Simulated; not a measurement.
Input:

Input:
```yaml
crystal:
  lattice:
    - [2.3809621187, 0.0, 0.0]
    - [-1.1904810593, 2.0619736802, 0.0]
    - [0.0, 0.0, 26.0]
  periodic: [true, true, false]
  atoms:
    - { symbol: Cu, position: [0.0, 0.0, 0.5] }
kpoints:
  mp_grid: { grid: [30, 30, 1] }
basis: { xc_grid: 2 }
hamiltonian:
  xc: pbe
  pseudopotentials: { kind: paw }
scf:
  occupations: { method: gaussian, width: 0.1 }
relax:
  f_tol: 0.005
  max_steps: 150
output:
  eigenvalues: true
  stress: true
  write_potential: true
  volumetric_format: []
```

Output (shortened):

```
WARN output.stress: scf.convergence.dr2_threshold = 1e-7 eV (the SCF's general default) is looser than the 1e-10 eV advised for a printed stress (1e-10 eV for …
Pseudopotential: Cu, paw, valence charge 19
Functional definition: PBE
Crystal: 1 atoms, lattice volume = 127.647 Å³
Basis set: ecut = 420 eV, 2379 PW (Γ), exchange–correlation on 32×32×360 points (8 copies of the dense FFT grid, shifted against one another)
Bands: 14, of which v1, the nominal top of the filled ones, is band 10 counted from 1 (9 counted from 0)
Symmetry: 24 space group operations
Space group: P6/mmm (ITA 191), of the structure as read, at distance tolerance 5.0e-5 Å
k-points: 91 of 900
SCF iter   1: F=—  HF=-6624.439392 eV  |F-HF|=—  |Δ(HF+E_count)|=         —  Δρ=1.59e-3  dr2=3.64e-3  ethr=1.77e-3  ⟨swp⟩=8.2  Hψ=8716  notcnv=0
preconditioner: auto → LDOS
SCF iter   2: F=—  HF=-6624.441855 eV  |F-HF|=—  |Δ(HF+E_count)|=   2.46e-3  Δρ=4.33e-3  dr2=1.30e-2  ethr=1.92e-5  ⟨swp⟩=3.2  Hψ=3821  notcnv=0  defer=42
SCF iter   3: F=—  HF=-6624.440005 eV  |F-HF|=—  |Δ(HF+E_count)|=   1.85e-3  Δρ=1.40e-3  dr2=1.44e-3  ethr=1.92e-5  ⟨swp⟩=2.5  Hψ=2621  notcnv=0  defer=42
SCF iter   4: F=—  HF=-6624.439638 eV  |F-HF|=—  |Δ(HF+E_count)|=   3.66e-4  Δρ=1.07e-4  dr2=8.41e-6  ethr=7.60e-6  ⟨swp⟩=3.0  Hψ=2224  notcnv=0  defer=42
SCF iter   5: F=—  HF=-6624.439636 eV  |F-HF|=—  |Δ(HF+E_count)|=   1.95e-6  Δρ=2.24e-5  dr2=2.75e-7  ethr=4.43e-8  ⟨swp⟩=3.1  Hψ=2372  notcnv=0  defer=40
iter 6 did not close the SCF: its close was put off until two iterations running show no level that it waits for move by more than its bar …
SCF iter   6: F=-6624.439637 eV  HF=-6624.439637 eV  |F-HF|=2.05e-8  |Δ(HF+E_count)|=   2.48e-7  Δρ=2.69e-6  dr2=3.99e-9  ethr=5.26e-10  ⟨swp⟩=19.4  Hψ=12408  notcnv=0
iter 7 did not close the SCF: its close was put off until two iterations running show no level that it waits for move by more than its bar …
SCF iter   7: F=-6624.439637 eV  HF=-6624.439637 eV  |F-HF|=4.18e-11  |Δ(HF+E_count)|=   2.12e-8  Δρ=8.61e-7  dr2=6.00e-10  ethr=2.10e-11  ⟨swp⟩=10.5  Hψ=9019  notcnv=0
SCF iter   8: F=-6624.439637 eV  HF=-6624.439637 eV  |F-HF|=1.20e-10  |Δ(HF+E_count)|=  2.60e-10  Δρ=9.82e-8  dr2=1.30e-11  ethr=3.16e-12  ⟨swp⟩=8.3  Hψ=8038  notcnv=0
SCF 1 converged in 8 iterations: F = -6624.439637 eV  dr2 = 1.30e-11
relax step   1: F+E_penalty+E_count = -6624.43963666 eV  Δ(F+E_penalty+E_count) = +0.000e0 eV  max|allowed force component| = 0.000e0 eV/Å  Δτ_max = 0.0000 Å  (8 SCF iters, accepted)
WARN: The input density's exchange-correlation potential varies sharply where the density is thin …
SCF converged after 8 iterations
Free energy (F): -6624.439637 eV
Harris-Foulkes:  -6624.439637 eV  (|F-HF|=1.20e-10)
Internal energy: -6624.437030 eV  (E = F + TS)
E sigma→0 (E₀):  -6624.438333 eV
Entropy (-TS):   -0.002606 eV (-2.606 meV/atom)
Fermi energy:    -4.844338 eV
--- Per-component energies (eV) ---
  E_band       = -757.218119
  E_kinetic    = 300.379205
  E_local      = -44290.000849  (includes V_loc(G=0)·N_el)
  E_nonlocal   = 391.013784
  E_hartree    = 21704.897423
  E_xc         = -88.638082
  E_vxc        = -114.244933  (∫ρ·V_xc dr)
  E_paw        = -1664.119256  (= ΣΔE_a)
  E_vpaw       = -454.160928  (= ΣTr[D̂ρ^β])
  E_aug_tail   = 0.000285  (compensation charges beyond the density's cutoff)
  E_ewald      = 17022.030459
  E_smearing   = -0.002606  (= −TS)
  E_closure    =  0.000000  (closes the sum)
  Σ components = -6624.439637   (vs F -6624.439637, Δ=0.00e0)
  [band-id]    e_kinetic+e_local+e_nonlocal+2·e_hartree+e_vxc+e_vpaw+e_augmentation_tail = -757.218588   (vs E_band -757.218119, Δ=-4.69e-4)
--- Forces (eV/Å), atoms counted from 1 ---
  atom   1  Cu     0.00000000     0.00000000     0.00000000
  max |Σ_I F_I| component: 0.0 eV/Å
--- 2D stress c σ (N/m, compression-positive) ---
        2.361676       0.000000       0.000000
        0.000000       2.361676       0.000000
        0.000000       0.000000       0.000000
  P = ½ c Tr σ = 2.3617 N/m
--- Band table (eV; the first three rows and the last of 91) ---
  k-point 0: bands = ["-116.7975", "-74.1875", "-74.1875", "-73.9461", "-11.4040", "-7.2912", "-7.2912", "-7.2538", "-5.9517", "-5.9517", "-4.4766", "-0.3715 (-0.3753°)", "0.0702", "0.5790"]
  k-point 1: bands = ["-116.7973", "-74.1896", "-74.1880", "-73.9459", "-11.3607", "-7.3037", "-7.2742", "-7.2425", "-6.0139", "-5.9551", "-4.3861", "-0.3338 (-0.3376°)", "0.1105", "0.6176"]
  k-point 2: bands = ["-116.7965", "-74.1955", "-74.1895", "-73.9451", "-11.2315", "-7.3401", "-7.2237", "-7.2090", "-6.1683", "-5.9653", "-4.1464", "-0.2208 (-0.2244°)", "0.2313", "0.7337"]
  k-point 90: bands = ["-116.7694", "-74.3162", "-74.3162", "-73.9200", "-7.6365", "-7.6365", "-7.1869", "-7.1869", "-6.2685", "2.1265", "2.1265", "4.0922", "6.9441", "8.8456"]
  ° read free of the cell's end (the report's vacuum.weakly_bound_levels)
--- Relaxed structure (1 steps of the walk, 1 accepted, 0 SCFs on fresh bases) ---
  F+E_penalty+E_count = -6624.43963666 eV   max|allowed force component| = 0.000e0 eV/Å
  cell:  # Å, volume = 127.6465 Å³
    - [2.3809621186753933, -2.8867567004572093e-11, 0.0]
    - [-1.1904810593126967, 2.061973680235744, 0.0]
    - [0.0, 0.0, 26.0]
  atoms:
    - { symbol: Cu, position: [0.0, 0.0, 0.5] }
```

Cost: around 18 core-seconds (rough) on shared cores.

This run is a variant of the relaxed cell: strain -2 % along x, -2 % along y, atoms relaxed.

The layer was typed in or built on a layer type; whether it exists free-standing was not checked. It is flat by the symmetry kept. The strained cell keeps its size and symmetry.

Potentials: the later of the program's two PAW sets.

The program is a plane-wave DFT code.
